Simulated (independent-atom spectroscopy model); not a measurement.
## Data sheet for YbSi₂Os₂ from an independent-atom model

Density 12.432 g/cm³ (from a cell in the Crystallography Open Database); formula mass 610 g/mol; mass fractions Yb 28.4 %, Si 9.2 %, Os 62.4 %.

**X-ray optical constants.** With n = 1 − δ + iβ, δ and β are computed by summing Henke factors over the formula unit; they are rough near edges. The attenuation length counts photoabsorption alone, and no critical angle is given where β exceeds 0.3 δ.

| hν (eV) | δ | β | attenuation length (μm) | critical angle (°) |
| --- | --- | --- | --- | --- |
| 81.7 | 5.796e-02 | 3.879e-02 | 0.0311 | – |
| 1486.7 | 5.609e-04 | 1.365e-04 | 0.486 | 1.92 |
| 1740 | 4.236e-04 | 1.592e-04 | 0.356 | – |
| 2293.2 | 3.011e-04 | 1.603e-04 | 0.268 | – |
| 2984.3 | 2.100e-04 | 7.513e-05 | 0.440 | – |
| 4510.8 | 9.938e-05 | 1.856e-05 | 1.18 | 0.808 |
| 6403.8 | 4.920e-05 | 5.388e-06 | 2.86 | 0.568 |
| 14400 | 9.933e-06 | 1.173e-06 | 5.84 | 0.255 |
| 25800 | 3.169e-06 | 1.397e-07 | 27.4 | 0.144 |

The total electron density is 3.07 per Å³.

**X-ray fluorescence.** Calculated with the Sherman equation for a thick sample under monochromatic light: primary fluorescence only, ideal detector. Only a fixed set of main lines is modelled (Kα, Kβ; from Sc Lℓ, Lη, Lα, Lβ1-4,6,15, Lγ1-3; from Gd Mα and Mβ, which are rough), and Siegbahn partners within 80 eV are merged at their weighted mean. Lines under 1 keV or 0.3 % are left out.

Conditions: 59.54 keV photons, incidence 60°, take-off 40° from the surface.

```csv
energy (keV),assignment,relative intensity,depth (μm)
1.522,"Yb Mα1,2",0.40,0.34
1.909,"Os Mα1,2",1.1,0.26
1.977,Os Mβ,0.31,0.23
6.545,Yb Lℓ,0.49,1.9
7.411,"Yb Lα1,2",15.0,2.6
7.822,Os Lℓ,3.5,3.0
8.313,Yb Lβ4,5.3,3.5
8.402,Yb Lβ1,13.4,3.6
8.537,Yb Lβ3,7.4,3.7
8.757,"Yb Lβ2,15",3.9,4.0
8.904,"Os Lα1,2",100.0,4.1
9.336,Os Lη,1.4,3.3
9.780,Yb Lγ1,2.5,3.7
10.121,"Yb Lγ2,3",3.0,3.5
10.176,Os Lβ4,13.6,3.5
10.217,Os Lβ6,1.0,3.5
10.354,Os Lβ1,56.2,3.7
10.511,Os Lβ3,16.5,3.5
10.596,"Os Lβ2,15",15.8,3.6
12.096,Os Lγ1,9.3,3.2
12.466,"Os Lγ2,3",6.2,2.8
```

The depth is the 1/e sampling depth of each line in this geometry.

**Photoelectron survey.** Simulated without chemical shifts from Dirac-Slater cross sections, dipole angular factors and TPP-2M paths; analyser transmission is flat. The TPP-2M gap parameter is set to 0, which shortens the paths if the solid is an insulator. Listed are full shells bound by more than 14 eV, with kinetic energy above 150 eV and area above 1 % of the strongest (a doublet is listed only if both partners pass the cuts on binding and kinetic energy, and then whole if its stronger partner passes 1 %); Auger lines and the 2s levels of N, O and F are left out, and shallow levels are bands in real solids.

Conditions: photon energy 1486.7 eV, 45° between source and analyser.

```
binding energy (eV)  assignment  relative intensity
               24.1    Yb 5p3/2                 3.1
               30.3    Yb 5p1/2                 1.5
               44.5    Os 5p3/2                 9.6
               50.7    Os 4f7/2                77.1
               52.0       Yb 5s                 1.5
               53.4    Os 4f5/2                60.6
               58.0    Os 5p1/2                 4.2
               84.0       Os 5s                 4.1
               99.2    Si 2p3/2                 5.9
               99.8    Si 2p1/2                 3.0
              149.7       Si 2s                 8.8
              182.4    Yb 4d5/2                40.6
              191.2    Yb 4d3/2                28.2
              278.5    Os 4d5/2               100.0
              293.1    Os 4d3/2                69.1
              339.7    Yb 4p3/2                20.4
              388.7    Yb 4p1/2                 8.5
              470.7    Os 4p3/2                44.9
              480.5       Yb 4s                 6.5
              549.1    Os 4p1/2                16.4
              658.2       Os 4s                12.5
```

**Electron-excited X-ray lines.** Simulated for a thin foil from relativistic binary-encounter-Bethe cross sections with tabulated yields, Coster-Kronig feeding and branching; no absorption or detector response. Only a fixed set of main lines is modelled (Kα, Kβ; from Sc Lℓ, Lη, Lα, Lβ1-4,6,15, Lγ1-3; from Gd Mα and Mβ, which are rough), and Siegbahn partners within 80 eV are merged at their weighted mean. Lines under 0.5 % are left out.

Conditions: 200 keV beam, spectrum up to 40 keV.

```tsv
energy (keV)	assignment	relative intensity
1.522	Yb Mα1,2	51.3
1.570	Yb Mβ	13.3
1.740	Si Kα1,2	52.8
1.836	Si Kβ1,3	1.5
1.909	Os Mα1,2	100.0
1.977	Os Mβ	30.5
6.545	Yb Lℓ	1.4
7.411	Yb Lα1,2	30.7
7.822	Os Lℓ	3.0
8.313	Yb Lβ4	2.5
8.402	Yb Lβ1	12.9
8.537	Yb Lβ3	3.3
8.757	Yb Lβ2,15	5.2
8.904	Os Lα1,2	62.1
9.336	Os Lη	0.68
9.780	Yb Lγ1	2.3
10.121	Yb Lγ2,3	1.4
10.176	Os Lβ4	3.7
10.217	Os Lβ6	0.72
10.354	Os Lβ1	25.1
10.511	Os Lβ3	4.5
10.596	Os Lβ2,15	11.2
12.096	Os Lγ1	4.8
12.466	Os Lγ2,3	2.1
```
